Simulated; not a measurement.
Cs₂TlAsI₆:
```xyz
10
Lattice="0.0000 6.0270 6.0270 6.0270 0.0000 6.0270 6.0270 6.0270 0.0000" Properties=species:S:1:pos:R:3 pbc="T T T"
Cs     9.0405     9.0405     9.0405
Cs     3.0135     3.0135     3.0135
Tl     6.0270     6.0270     6.0270
As     0.0000     0.0000     0.0000
I      2.8375     6.0270     6.0270
I      9.2165     6.0270     6.0270
I      6.0270     2.8375     6.0270
I      6.0270     9.2165     6.0270
I      6.0270     6.0270     2.8375
I      6.0270     6.0270     9.2165
```

This is the PBEsol-relaxed structure.

Problem. All from PBEsol (plane waves, PAW), unless another level is named. Predict the Bader charges.

Solution. Cs +0.85, Tl +0.49, As +0.57, I -0.46 e.

Space group Fm-3m. The first step of the workflow began from a Materials Project structure, measured or hypothetical; the Crystallography Open Database copy checked does not list it. Its standing as an ambient phase is unchecked. The PBEsol relaxation kept the symmetry of its start; its stability against distortions is not shown here. Scalar-relativistic: spin–orbit coupling is off unless named, which matters more the heavier the elements.

Potentials: the later of the program's two PAW sets.
